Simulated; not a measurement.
ScMo3C (anti-perovskite, Pm-3m), DFT-r²SCAN with PAW potentials, all energies at zero smearing, with the estimated change up to a 700 eV cutoff added, with one set of potentials and settings (totals compare only within such a set). Cell of 5 atoms (1 Sc, 3 Mo, 1 C): -17294.788 eV.

```csv
element,reference phase,E (eV/atom)
Sc,"P6_3/mmc, 2 atoms in the cell",-2140.5631
Mo,"Im-3m, 1 atoms in the cell",-4967.6249
C,"P6_3/mmc, 4 atoms in the cell",-251.6688
```

Formation energy per atom, worked out: (-17294.788 − 1×(-2140.5631) − 3×(-4967.6249) − 1×(-251.6688))/5 = 0.064 eV/atom (6 kJ per mol of atoms), at 0 K, without zero-point energy or fitted corrections.

The start of the workflow was typed in or built on a structure type; neither database checked (COD, Materials Project) lists it. Whether it is the stable phase at ambient conditions was not checked. The cell was relaxed with r²SCAN under the symmetry of its start; its stability against distortions is not shown here. The run is not spin-polarised. The references are the lowest solids computed at this level, not always the standard phases.

Potentials: the earlier of the program's two PAW sets. The files were generated under PBE; for other functionals the program regenerates the frozen cores, and for LDA and PBEsol the local potential too.
